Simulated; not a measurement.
Here is the system:

Ga2AsP:
Space group R3m, hexagonal axes (No. 160); a = b = 3.9222 Å, c = 19.2244 Å, α = β = 90.00°, γ = 120.00°

| atom | site | symmetry | x | y | z |
|---|---|---|---|---|---|
| Ga | 3a | 3m | 0.0000 | 0.0000 | 0.0025 |
| Ga | 3a | 3m | 0.0000 | 0.0000 | 0.4974 |
| P | 3a | 3m | 0.0000 | 0.0000 | 0.3749 |
| As | 3a | 3m | 0.0000 | 0.0000 | 0.8752 |
(The calculation used a cell of 4 atoms; values per cell refer to that cell.)

This is the PBEsol-relaxed structure.

**Question.** All from DFT-PBEsol with PAW potentials, unless another level is named. Estimate the Born charges (a third of the trace).

**Answer.** Ga +2.03 to +2.19, P -2.25, As -1.97 e.

**Question.** Give the electronic dielectric constant ε∞ (DFPT).

**Answer.** 12.1 (xx = yy), 12.0 (zz).

The workflow started from a Materials Project entry (that database holds measured and hypothetical structures alike); the Crystallography Open Database copy checked does not list it. With P and As taken as one species the cell has the higher symmetry F-43m, so it may be an ordered model of a mixed-site phase. Whether it is the stable phase at ambient conditions was not checked. The cell was relaxed with PBEsol under the symmetry of its start; whether a distortion lowers the energy is not shown. Scalar-relativistic: spin–orbit coupling is off unless named, which matters more the heavier the elements.

Potentials: the later of the program's two PAW sets.
